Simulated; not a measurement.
Relaxation of ThRu₂B₂, step by step

The computed numbers are results of PBE, scalar-relativistic (no spin polarisation) in a plane-wave PAW code at 420 eV, Γ-centred 4×4×4 mesh, 0.05 eV Gaussian smearing. The datasets are the program's generated set soft_2.

The chain of runs began from a structure of the Materials Project database, expanded in volume; all values here are this work's own. Such entries can be computed or ordered models and not known phases.

```yaml
crystal:
  lattice:
    - [0.0, 4.6481789255, 5.2046503704]
    - [3.3605959918, 0.0, 5.2046503704]
    - [3.3605959918, 4.6481789255, 0.0]
  atoms:
    - { symbol: B, position: [0.31796467, 0.68203533, 0.31796467] }
    - { symbol: B, position: [0.68203533, 0.31796467, 0.68203533] }
    - { symbol: B, position: [0.56796467, 0.93203533, 0.56796467] }
    - { symbol: B, position: [0.93203533, 0.56796467, 0.93203533] }
    - { symbol: Ru, position: [0.63701354, 0.63701354, 0.36298646] }
    - { symbol: Ru, position: [0.36298646, 0.36298646, 0.63701354] }
    - { symbol: Ru, position: [0.61298646, 0.61298646, 0.88701354] }
    - { symbol: Ru, position: [0.88701354, 0.88701354, 0.61298646] }
    - { symbol: Th, position: [0.0, 0.0, 0.0] }
    - { symbol: Th, position: [0.25, 0.25, 0.25] }
basis:
  ecutwfc: 420
  ecutrho_ratio: 4
kpoints:
  mp_grid: { grid: [4, 4, 4] }
hamiltonian:
  xc: pbe
scf:
  occupations: { method: gaussian, width: 0.05 }
output:
  forces: true
  stress: true
  eigenvalues: true
relax:
  f_tol: 0.04
  max_steps: 40
  cell: { stress_tol: 0.4, fix: [volume] }
```

Launched as:
```sh
dft run input.yaml --threads 8 --pin off --max-ram 12288MiB --backend cpu --events-out ev --progress --plain --runs-dir out
```

Positions (Å) and forces (eV/Å) at the first step:

```xyz
10
Lattice="0.000 4.648 5.205 3.361 0.000 5.205 3.361 4.648 0.000" Properties=species:S:1:pos:R:3:forces:R:3 pbc="T T T"
B     3.361    2.956    5.205    0.000    0.108    0.000
B     3.361    6.340    5.205    0.000   -0.108    0.000
B     5.041    5.280    7.807    0.000    0.108    0.000
B     5.041    8.665    7.807    0.000   -0.108    0.000
Ru    3.361    4.648    6.631    0.000    0.000   -0.001
Ru    3.361    4.648    3.778    0.000    0.000    0.001
Ru    5.041    6.972    6.381    0.000    0.000    0.001
Ru    5.041    6.972    9.233    0.000    0.000   -0.001
Th    0.000    0.000    0.000    0.000    0.000    0.000
Th    1.680    2.324    2.602    0.000    0.000    0.000
```

**Question.** Where does the relaxation end?

**Answer.** After 4 further evaluations the energy is 0.4 meV/atom lower and the largest force component 0.002 eV/Å; space group Fddd. The volume was held, and the pressure there is -13.6 GPa, so this isn't the equilibrium cell.
```xyz
10
Lattice="0.000 4.633 5.206 3.371 0.000 5.206 3.371 4.633 0.000" Properties=species:S:1:pos:R:3 pbc="T T T"
B     3.371    2.958    5.206
B     3.371    6.308    5.206
B     5.056    5.274    7.809
B     5.056    8.624    7.809
Ru    3.371    4.633    6.636
Ru    3.371    4.633    3.776
Ru    5.056    6.949    6.379
Ru    5.056    6.949    9.239
Th    0.000    0.000    0.000
Th    1.685    2.316    2.603
```

The course:

```
step  E − E(end) (meV/atom)  largest force component (eV/Å)  P (GPa)  a (Å)  b (Å)  c (Å)  accepted
   1                   0.42                           0.108   -13.71  6.978  6.195  5.736       yes
   2                   0.19                           0.127   -13.58  6.971  6.206  5.726       yes
   3                   0.06                           0.058   -13.53  6.965  6.203  5.728       yes
   4                   0.00                           0.002   -13.57  6.969  6.202  5.729       yes
   5                   0.00                           0.002   -13.57  6.969  6.202  5.729       yes
```


Step 4 in full:

```xyz
10
Lattice="0.000 4.633 5.206 3.371 0.000 5.206 3.371 4.633 0.000" Properties=species:S:1:pos:R:3:forces:R:3 pbc="T T T"
B     3.371    2.958    5.206    0.000   -0.001    0.000
B     3.371    6.308    5.206    0.000    0.001    0.000
B     5.056    5.274    7.809    0.000   -0.001    0.000
B     5.056    8.624    7.809    0.000    0.001    0.000
Ru    3.371    4.633    6.636    0.000    0.000   -0.002
Ru    3.371    4.633    3.776    0.000    0.000    0.002
Ru    5.056    6.949    6.379    0.000    0.000    0.002
Ru    5.056    6.949    9.239    0.000    0.000   -0.002
Th    0.000    0.000    0.000    0.000    0.000    0.000
Th    1.685    2.316    2.603    0.000    0.000    0.000
```

It ran for 14 s on 8 threads of Intel(R) Xeon(R) Platinum 8375C CPU @ 2.90GHz (Ice Lake) (shared host), peak memory 1 GiB.

These numbers lack spin–orbit coupling. The k-mesh is coarse, so small energy differences aren't converged.
